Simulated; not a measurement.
Values for one crystal, relaxed and computed with DFT-PBEsol with PAW potentials; other levels are named.

| Property | Value |
|---|---|
| Volume per atom | 12.71 Å³ |
| Electronic character | metallic (no gap) |
| Formation energy from the elements (no fitted shifts) | -1.12 eV/atom |
| Density of states at the Fermi level | 0.10 states/eV per atom (mean over ±0.08 eV) |
| Highest zone-centre frequency | 28.18 THz |
| Gap with spin–orbit coupling | none (metallic) |
| Zone-centre stability | unstable, softest mode 111i cm⁻¹ |

Question: Which compound is it?
A. LaWN3, Amm2 (Pearson symbol oS20)
B. Mn4N, Pm-3m (Mn on 1a, Mn on 3c, N on 1b)
C. P2W, C2/m (P on 4i, P on 4i, W on 4i)
D. CrN, P-6m2 (Cr on 1f, N on 1c)

Answer: A, LaWN3, Amm2 (Pearson symbol oS20)

The first step of the workflow began from a Materials Project structure, measured or hypothetical; the Crystallography Open Database copy checked does not list it. Its standing as an ambient phase is unchecked. The cell was relaxed with PBEsol under the symmetry of its start. The run is not spin-polarised. As this level gives no gap, phonon frequencies hold no LO–TO term and depend on the k-mesh and smearing (Fermi–Dirac, 0.1 eV here). The references are the lowest solids computed at this level, not always the standard phases (solids in place of the gases). Spin–orbit coupling is left out wherever it is not named.

Potentials: the later of the program's two PAW sets.
